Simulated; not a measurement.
Molecular dynamics on a 1×2×2 supercell (8 atoms) of HBr (I4/mmm), relaxed with r2SCAN+rVV10. Forces come from PBEsol: constant energy and volume (NVE), velocities drawn at 1700 K, steps of 1 fs. Spin polarisation is off, nuclei are classical, and the run is far too short for thermal averages.

```yaml
crystal:
  lattice:
    - [0.0, 3.5941121632, 3.5940621802]
    - [3.337681593, 0.0, 7.1881243604]
    - [3.337681593, 7.1882243264, 0.0]
  atoms:
    - { symbol: H, position: [0.0, 0.0, 0.0] }
    - { symbol: Br, position: [0.5, 0.25, 0.25] }
    - { symbol: H, position: [0.0, 0.0, 0.5] }
    - { symbol: Br, position: [0.5, 0.25, 0.75] }
    - { symbol: H, position: [0.0, 0.5, 0.0] }
    - { symbol: Br, position: [0.5, 0.75, 0.25] }
    - { symbol: H, position: [0.0, 0.5, 0.5] }
    - { symbol: Br, position: [0.5, 0.75, 0.75] }
kpoints:
  mp_grid: { grid: [4, 4, 4] }
hamiltonian:
  xc: pbesol
scf:
  occupations: { method: fermi_dirac, width: 0.146 }
md:
  ensemble: nve
  temperature: 1700
  timestep: 1.0
  n_steps: 40
  initial_velocities: maxwell_boltzmann
  seed: 6888
```

Command: `dft run input.yaml --threads 4 --pin off --max-ram 3686MiB --backend cpu --events-out ev --progress --plain --runs-dir out`. It took 100 s on 4 threads of Arm Neoverse V1, with other jobs on the host; peak host memory 0.55 GiB.

Problem. How do temperature and energy develop?

Solution. The temperature starts at 1700 K, is lowest at step 26 (1497 K, 26 fs) and ends at 2125 K. The conserved energy stays within 3.81 meV an atom. 
```tsv
step	t (fs)	T (K)	free energy F from step 0 (meV/atom)	kinetic energy (meV/atom)	largest force (eV/Å)
0	0	1700	0.0	192.3	0.00
1	1	1695	0.6	191.7	0.81
2	2	1688	1.5	190.9	1.52
3	3	1697	0.5	191.9	2.01
4	4	1746	-4.9	197.5	2.24
5	5	1861	-17.9	210.5	2.21
6	6	2057	-40.2	232.6	2.52
7	7	2299	-68.4	260.0	2.24
8	8	2492	-91.0	281.9	1.63
9	9	2559	-98.2	289.4	1.82
10	10	2540	-95.0	287.3	3.00
11	11	2557	-96.8	289.2	2.97
12	12	2630	-106.0	297.5	2.18
13	13	2671	-110.9	302.1	2.17
14	14	2639	-106.9	298.5	2.04
15	15	2570	-98.8	290.6	2.60
16	16	2499	-91.0	282.7	3.07
17	17	2426	-82.9	274.4	3.30
18	18	2335	-72.4	264.0	3.38
19	19	2243	-61.8	253.7	3.33
20	20	2177	-54.6	246.2	3.13
21	21	2122	-48.3	240.0	4.31
22	22	2090	-44.6	236.3	5.40
23	23	2065	-43.4	233.6	4.83
24	24	1908	-25.9	215.8	3.25
25	25	1626	8.7	183.9	5.06
26	26	1497	24.1	169.3	5.13
27	27	1592	11.1	180.1	3.20
28	28	1691	-0.8	191.3	2.57
29	29	1674	1.8	189.3	2.67
30	30	1585	12.6	179.2	2.66
31	31	1511	21.5	170.9	2.70
32	32	1530	19.5	173.1	3.09
33	33	1665	3.7	188.3	2.85
34	34	1846	-17.3	208.8	2.75
35	35	2010	-35.4	227.4	3.09
36	36	2192	-55.6	247.9	3.59
37	37	2398	-80.4	271.2	2.92
38	38	2488	-91.8	281.3	2.16
39	39	2345	-74.5	265.2	4.33
40	40	2125	-47.2	240.3	5.95
```

Positions (Å) and forces (eV/Å) at step 40:
```
H    1.614   1.055   0.928     0.030  -0.856  -0.693
Br   1.534   3.431   3.669     0.543   0.787   0.658
H   -0.553   2.579   0.114    -1.319  -4.728   0.521
Br   3.576   7.041   3.534    -0.886  -0.686   1.460
H    0.680  -0.340   5.025    -0.351   0.483  -1.124
Br   3.192   3.792   7.155     3.124   5.047  -0.472
H    4.725   5.260   3.343    -0.342  -1.597   0.175
Br   5.053   7.283   7.178    -0.798   1.549  -0.525
```
